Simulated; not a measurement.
CeO$_{2}$:
```
CELL_PARAMETERS angstrom
      3.61663     0.00000     0.00000
     -1.80832     3.13210     0.00000
      0.00000     0.00000     5.72667
ATOMIC_POSITIONS crystal
  Ce 0.00000 0.00000 0.00000
  O  0.33333 0.66667 0.15782
  O  0.66667 0.33333 0.84218
```

Relaxed with PBE. Special points in fractions of this cell's reciprocal vectors: Γ (0.000, 0.000, 0.000); M (0.500, 0.000, 0.000); K (0.333, 0.333, 0.000); A (0.000, 0.000, 0.500); L (0.500, 0.000, 0.500); H (0.333, 0.333, 0.500).

Question: List the band energies nearest the valence-band maximum at these points for DFT-PBE with PAW potentials.

Answer: In eV from the valence-band maximum; about four levels below and three above (degenerate sets whole), none deeper than 8.9 eV; points with the same levels are listed once.

```tsv
k	below	above
Γ	-2.00 -0.63 -0.30 -0.30	2.39 2.58 2.58
M	-0.48 -0.35 -0.19 -0.11	2.50 2.52 2.62
K	-0.85 -0.85 -0.65 -0.65 -0.19	2.59 2.59 2.59
A	-1.77 -0.88 -0.31 -0.31	2.37 2.59 2.59
L	-0.39 -0.27 -0.23 -0.10	2.51 2.53 2.62
H	-0.92 -0.92 -0.58 -0.58 -0.20	2.58 2.60 2.60
```

Space group P-3m1 (CdI2 type). A made-up cell: these elements were put on the sites of a structure type; neither database checked (COD, Materials Project) lists it. It is not the phase usual at ambient conditions (space group No. 225). The PBE relaxation kept the symmetry of its start; whether a distortion lowers the energy is not shown. The workflow began spin-polarised and lost its moments. The 4f shell is in the valence. No Hubbard U is applied. A crystal of weakly bound layers computed without a dispersion correction: the cell and the soft elastic constants depend strongly on that. Scalar-relativistic: spin–orbit coupling is off unless named, which matters more the heavier the elements.

Potentials: the later of the program's two PAW sets.
